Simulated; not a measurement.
VO$_{2}$ (rutile)

```xyz
6
Lattice="4.5364 0.0000 0.0000 0.0000 4.5364 0.0000 0.0000 0.0000 2.8019" Properties=species:S:1:pos:R:3 pbc="T T T"
V      2.2682     2.2682     0.0000
V      0.0000     0.0000     1.4009
O      3.1803     3.1803     1.4009
O      1.3560     1.3560     1.4009
O      3.6242     0.9121     0.0000
O      0.9121     3.6242     0.0000
```

The volume is varied about the relaxed value V₀ at fixed cell shape. The atoms relax within the cell's symmetry.

Level of theory: PBEsol (plane waves to 420 eV, PAW, scalar-relativistic). k mesh 8×8×13 (Γ-centred), Fermi-Dirac smearing 0.05 eV. E stands for the smeared free energy. With the shape held, the modulus is that of even scaling; a crystal free to change shape is softer. Relaxed VO2 ends ferromagnetic. The relaxation of VO2 began in P2_1/c and ended in this group. This is a high-temperature form of VO2. VO2 is run spin-polarised and with no Hubbard U. VO2 was relaxed with its symmetry unable to fall. Other magnetic orders were not checked, so this need not be the ground state. The zero of ΔE is the relaxed starting cell. The last digit holds for this mesh only.

```json
[
 {"V (Å³/atom)": "8.649", "ΔE (meV/atom)": "90.4"},
 {"V (Å³/atom)": "8.809", "ΔE (meV/atom)": "60.7"},
 {"V (Å³/atom)": "8.969", "ΔE (meV/atom)": "37.6"},
 {"V (Å³/atom)": "9.129", "ΔE (meV/atom)": "20.5"},
 {"V (Å³/atom)": "9.290", "ΔE (meV/atom)": "8.8"},
 {"V (Å³/atom)": "9.450", "ΔE (meV/atom)": "2.1"},
 {"V (Å³/atom)": "9.610", "ΔE (meV/atom)": "0.0"},
 {"V (Å³/atom)": "9.770", "ΔE (meV/atom)": "2.0"},
 {"V (Å³/atom)": "9.930", "ΔE (meV/atom)": "7.7"},
 {"V (Å³/atom)": "10.090", "ΔE (meV/atom)": "16.9"},
 {"V (Å³/atom)": "10.251", "ΔE (meV/atom)": "29.1"},
 {"V (Å³/atom)": "10.411", "ΔE (meV/atom)": "44.1"},
 {"V (Å³/atom)": "10.571", "ΔE (meV/atom)": "61.5"}
]
```

What bulk modulus at fixed cell shape B₀ follows from a third-order Birch-Murnaghan fit?

246 GPa.

What is the fitted pressure derivative B₀′?

4.7.

(Under strain, the slope of the energy per volume gives the stress and its curvature an elastic modulus.)
